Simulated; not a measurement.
**Calculated with an electronic-structure code: Cd2FeGe2, settings compared**

The input file (plane waves):

```yaml
crystal:
  lattice:
    - [0.0, 4.255471, 0.0]
    - [4.255471, 0.0, 0.0]
    - [2.127735, 2.127735, -5.426658]
  atoms:
    - { symbol: Fe, position: [0.0, 0.0, 0.0] }
    - { symbol: Ge, position: [0.391, 0.391, 0.218] }
    - { symbol: Ge, position: [0.609, 0.609, 0.782] }
    - { symbol: Cd, position: [0.75, 0.25, 0.5] }
    - { symbol: Cd, position: [0.25, 0.75, 0.5] }
  symmetry: { tolerance: 0.0003 }
kpoints:
  mp_grid: { grid: [5, 5, 5], shift: [0, 0, 0] }
magnetization:
  spin_polarized: false
scf:
  occupations: { method: fermi_dirac }
hamiltonian:
  pseudopotentials: { kind: paw }
  xc: pbesol
basis:
  ecutwfc: 420
output:
  forces: true
  stress: true
  eigenvalues: true
```

The command:

```bash
dft run input.yaml --threads 1 --pin off --max-ram 2560MiB --backend cpu --events-out ev --progress --plain --runs-dir out
```

Origin of the cell: a known structure type with other elements, at an estimated volume, so it need not be a known compound.

The smearing width isn't typed, so it takes its default of 0.1 eV.

Output of this run (shortened):

```
Pseudopotentials: kind: paw
Pseudopotential: Fe, paw, valence charge 16, recommended cutoff 420 eV (normal), Fe.paw
Pseudopotential: Ge, paw, valence charge 14, recommended cutoff 420 eV (normal), Ge.paw
Pseudopotential: Cd, paw, valence charge 20, recommended cutoff 420 eV (normal), Cd.paw
Functional definition: PBEsol
  exchange = pbesol_x
  correlation = pbesol_c
Crystal: 5 atoms, lattice volume = 98.272 Å³
Basis set: ecut = 420 eV, 1923 PW (Γ), exchange–correlation on 60×60×90 points (8 copies of the dense FFT grid, shifted against one another)
Bands: 51, of which v1, the nominal top of the filled ones, is band 42 counted from 1 (41 counted from 0)
Symmetry: 16 space group operations
Space group: I4/mmm (ITA 139), of the structure as read, at distance tolerance 1.4e-3 Å
k-points: 18 of 125
[… 8 lines left out …]
Initial density: superposition of atomic densities (neutral atoms: chi_scale 0, normalization atom), corrected by the library's trained network
Functional: x = pbesol(κ = 0.804, μ = 0.123457), c = pbesol(β = 0.046)
SCF iter   1: F=—  HF=-29319.082077 eV  Δρ=2.33e-2  dr2=5.69e-1  defer=2
SCF iter   2: F=—  HF=-29319.056805 eV  Δρ=1.25e-2  dr2=1.76e-1  defer=3
SCF iter   3: F=—  HF=-29319.056533 eV  Δρ=1.27e-2  dr2=4.18e-2  defer=3
SCF iter   4: F=—  HF=-29319.047634 eV  Δρ=9.53e-4  dr2=9.56e-4  defer=3
SCF iter   5: F=—  HF=-29319.047521 eV  Δρ=4.52e-4  dr2=4.37e-4  defer=3
SCF iter   6: F=—  HF=-29319.047502 eV  Δρ=2.04e-4  dr2=5.04e-5  defer=3
SCF iter   7: F=—  HF=-29319.047513 eV  Δρ=1.21e-4  dr2=1.40e-5  defer=3
SCF iter   8: F=—  HF=-29319.047512 eV  Δρ=2.58e-5  dr2=1.02e-6  defer=3
SCF iter   9: F=-29319.047512 eV  HF=-29319.047512 eV  Δρ=7.91e-6  dr2=6.37e-8
SCF 1 converged in 9 iterations: F = -29319.047512 eV  dr2 = 6.37e-8
SCF converged after 9 iterations
Free energy (F): -29319.047512 eV
Harris-Foulkes:  -29319.047512 eV  (|F-HF|=3.44e-8)
Internal energy: -29318.715104 eV  (E = F + TS)
E sigma→0 (E₀):  -29318.881308 eV
Entropy (-TS):   -0.332408 eV (-66.482 meV/atom)
Fermi energy:    12.468353 eV
--- Per-component energies (eV) ---
  E_band       = -1366.409941
  E_kinetic    = 1582.121239
  E_local      = -13493.954444  (includes V_loc(G=0)·N_el)
  E_nonlocal   = 1139.728745
  E_hartree    = 6064.557238
  E_xc         = -616.028232
  E_vxc        = -720.304167  (∫ρ·V_xc dr)
  E_paw        = -13320.777916  (= ΣΔE_a)
  E_vpaw       = -2003.122801  (= ΣTr[D̂ρ^β])
  E_aug_tail   = 0.001601  (compensation charges beyond the density's cutoff)
  E_ewald      = -10677.062329
  E_core_change = 2.698994  (= ΣΔE_core)
  E_smearing   = -0.332408  (= −TS)
  Σ components = -29319.047512   (vs F -29319.047512, Δ=0.00e0)
--- Forces (eV/Å), atoms counted from 1 ---
  atom   1  Fe     0.000000     0.000000     0.000000
  atom   2  Ge     0.000000     0.000000     1.429971
  atom   3  Ge    -0.000000    -0.000000    -1.429971
  atom   4  Cd     0.000000     0.000000    -0.000000
  atom   5  Cd    -0.000000    -0.000000     0.000000
  max |Σ_I F_I| component: 4.44e-16 eV/Å
--- Stress (GPa, compression-positive) ---
        0.633562       0.000000       0.000000
        0.000000       0.633562       0.000000
        0.000000       0.000000       3.485963
  P = ⅓ Tr σ = 1.5844 GPa (15.844 kbar)
```

The same input was run again with these changes:

1. `kpoints.mp_grid.grid` [5, 5, 5] → [4, 4, 4]
2. `hamiltonian.dispersion` default → d4
3. `basis.ecutwfc` 420 → "400 eV"; `basis.ecutrho_ratio` default → 4; `hamiltonian.xc` pbesol → lda
4. `output.eigenvalues` misspelt as EIGENVALUES; `scf.max_iter` default → 60

```csv
run,end,SCF iterations,P (GPa),max force component (eV/Å),moment (μB),ΔE(σ→0) (meV/atom)
base,converged,9,1.58,1.430,–,0
1,converged,9,1.21,1.462,–,1.47
2,converged,9,-0.01,1.425,–,–
3,converged,9,-1.11,1.315,–,–
4,input refused,0,–,–,–,–
```

Energies are compared only where functional, datasets, charge and starting cell are the same.

Not properties of the system: run 1 (too coarse or loose: `kpoints.mp_grid.grid` = [4, 4, 4]).

Caveats of the base run: no spin polarisation, so a magnetic state may lie lower; the k mesh is coarse if the cell is a metal.

Run 3: the cutoff lies below the datasets' advice.

The base run took 6.2 s on 1 thread of Arm Neoverse V1, with other jobs on the host, peak memory 0.4 GiB, from the program's own first density.
